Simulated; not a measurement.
Data:

Si:
```xyz
8
Lattice="3.8334 0.0000 0.0000 -1.9167 3.3198 0.0000 0.0000 0.0000 12.5893" Properties=species:S:1:pos:R:3 pbc="T T T"
Si     1.9167     1.1066     8.2574
Si     1.9167     1.1066    10.6266
Si     0.0000     0.0000    11.4152
Si     0.0000     0.0000     1.1741
Si     0.0000     2.2132     1.9627
Si     0.0000     2.2132     4.3320
Si     0.0000     0.0000     5.1205
Si     0.0000     0.0000     7.4688
```

This is the PBEsol-relaxed structure. Cartesian axes are those of the cell as given.

### Question
All from PBEsol in a plane-wave PAW code, unless another level is named. Estimate the Debye temperature from the elastic constants.

### Answer
620 K.

### Question
Next, the elastic constants (relaxed ions, GPa)?

### Answer
C11 = 183, C12 = 55.6, C13 = 41.6, C33 = 201, C44 = 50.6.

Space group P6_3/mmc. The start of the workflow was typed in or built on a structure type; the Crystallography Open Database copy checked does not list it. It is not the phase usual at ambient conditions (space group No. 227). The PBEsol relaxation kept the symmetry of its start; whether a distortion lowers the energy is not shown.

Potentials: the later of the program's two PAW sets.
